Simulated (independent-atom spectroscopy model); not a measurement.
## X-ray reflectivity of GaAs / SrTiO₃ / GaN

Model calculation of the specular X-ray reflectivity by Parratt recursion with Névot-Croce roughness and Henke factors; no beam divergence or background; θ is the grazing angle of incidence, not 2θ. Photon energy 8047.8 eV; layers from the top.

```
 layer  density (g/cm³)  thickness (nm)  roughness of its top (nm)
  GaAs             5.01            2.12                       0.45
SrTiO₃             5.11             1.7                       0.15
   GaN             6.15       substrate                       0.57
```

```csv
θ (°),log₁₀ R
0.1,-0.01
0.15,-0.01
0.2,-0.02
0.25,-0.03
0.3,-0.05
0.35,-0.57
0.4,-1.23
0.45,-1.65
0.5,-1.98
0.55,-2.26
0.6,-2.49
0.65,-2.69
0.7,-2.85
0.75,-2.97
0.8,-3.08
0.85,-3.18
0.9,-3.26
0.95,-3.35
1,-3.43
1.05,-3.52
1.1,-3.61
1.15,-3.71
1.2,-3.81
1.25,-3.92
1.3,-4.03
1.35,-4.14
1.4,-4.25
1.45,-4.36
1.5,-4.47
1.55,-4.56
1.6,-4.65
1.65,-4.72
1.7,-4.79
1.75,-4.84
1.8,-4.88
1.85,-4.92
1.9,-4.96
1.95,-5.00
2,-5.05
2.05,-5.10
2.1,-5.15
2.15,-5.21
2.2,-5.27
2.25,-5.35
2.3,-5.42
2.35,-5.51
2.4,-5.60
2.45,-5.70
2.5,-5.80
2.55,-5.91
2.6,-6.03
2.65,-6.15
2.7,-6.28
2.75,-6.42
2.8,-6.57
2.85,-6.72
2.9,-6.88
2.95,-7.06
3,-7.24
3.05,-7.43
```

The reflectivity stays below one half from 0.35° on. Away from its ends the grid shows no minima deeper than 0.02 in log₁₀ R, and log₁₀ R is -7.4 at 3.05°.
